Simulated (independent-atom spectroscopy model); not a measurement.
X-ray reflectivity of Sc / La / VO₂ / Pt / InP

Simulated: specular X-ray reflectivity by Parratt recursion with Névot-Croce roughness and Henke factors; no beam divergence or background; θ is the grazing angle of incidence, not 2θ. Photon energy 17479.3 eV; layers from the top.

| layer | density (g/cm³) | thickness (nm) | roughness of its top (nm) |
| --- | --- | --- | --- |
| Sc | 2.86 | 10.8 | 0.55 |
| La | 5.23 | 2.45 | 0.81 |
| VO₂ | 4.05 | 2.48 | 0.82 |
| Pt | 20.39 | 9.15 | 0.62 |
| InP | 4.81 | substrate | 0.58 |

| θ (°) | log₁₀ R |
| --- | --- |
| 0.07 | -0.01 |
| 0.09 | -0.02 |
| 0.11 | -0.03 |
| 0.13 | -0.07 |
| 0.15 | -0.14 |
| 0.17 | -0.15 |
| 0.19 | -0.13 |
| 0.21 | -0.16 |
| 0.23 | -0.25 |
| 0.25 | -0.35 |
| 0.27 | -0.45 |
| 0.29 | -0.63 |
| 0.31 | -1.04 |
| 0.33 | -1.81 |
| 0.35 | -2.73 |
| 0.37 | -2.10 |
| 0.39 | -1.68 |
| 0.41 | -1.57 |
| 0.43 | -1.70 |
| 0.45 | -2.00 |
| 0.47 | -2.36 |
| 0.49 | -2.74 |
| 0.51 | -3.40 |
| 0.53 | -3.31 |
| 0.55 | -2.82 |
| 0.57 | -2.73 |
| 0.59 | -2.82 |
| 0.61 | -2.87 |
| 0.63 | -2.87 |
| 0.65 | -2.99 |
| 0.67 | -3.36 |
| 0.69 | -4.13 |
| 0.71 | -5.35 |
| 0.73 | -5.16 |
| 0.75 | -4.37 |
| 0.77 | -3.80 |
| 0.79 | -3.59 |
| 0.81 | -3.63 |
| 0.83 | -3.84 |
| 0.85 | -4.06 |
| 0.87 | -4.19 |
| 0.89 | -4.43 |
| 0.91 | -5.12 |
| 0.93 | -5.82 |
| 0.95 | -5.01 |
| 0.97 | -4.90 |
| 0.99 | -4.91 |
| 1.01 | -4.74 |
| 1.03 | -4.64 |
| 1.05 | -4.75 |
| 1.07 | -5.08 |
| 1.09 | -5.54 |
| 1.11 | -5.78 |
| 1.13 | -6.11 |
| 1.15 | -8.53 |
| 1.17 | -6.11 |
| 1.19 | -5.70 |
| 1.21 | -5.69 |
| 1.23 | -5.86 |
| 1.25 | -5.91 |

The reflectivity stays below one half from 0.25° on. Away from its ends the grid shows 5 minima deeper than 0.02 in log₁₀ R, and log₁₀ R is -5.9 at 1.25°.
